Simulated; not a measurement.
Ti:
```yaml
crystal:
  lattice:
    - [0.00000, 2.93226, 2.93226]
    - [2.93226, 0.00000, 2.93226]
    - [2.93226, 2.93226, 0.00000]
  atoms:
    - { symbol: Ti, position: [0.00000, 0.00000, 0.00000], spin: 2.1 }
    - { symbol: Ti, position: [0.25000, 0.25000, 0.25000], spin: 2.1 }
```

This is the PBEsol-relaxed structure.

Q: All from PBEsol in a plane-wave PAW code, unless another level is named. Give the bulk modulus (Birch–Murnaghan fit).

A: 22.2 GPa.

Q: What about the elastic constants (relaxed ions, GPa)?

A: C11 = -17.6, C12 = 41.5, C44 = -149.

Space group Fd-3m (diamond). The start of the workflow was typed in or built on a structure type; neither database checked (COD, Materials Project) lists it. It is not the phase usual at ambient conditions (space group No. 194). Symmetry was held in the PBEsol relaxation. At this level the phase is mechanically unstable. The final state is ferromagnetic, chosen from 4 collinear starts compared on coarse meshes (ties went to the first, and starts can fall back to one state), not a proven ground state. As this level gives no gap, shear constants depend on the k-mesh and smearing (Fermi–Dirac, 0.1 eV here).

Potentials: the earlier of the program's two PAW sets. The files were generated under PBE; for other functionals the program regenerates the frozen cores, and for LDA and PBEsol the local potential too.
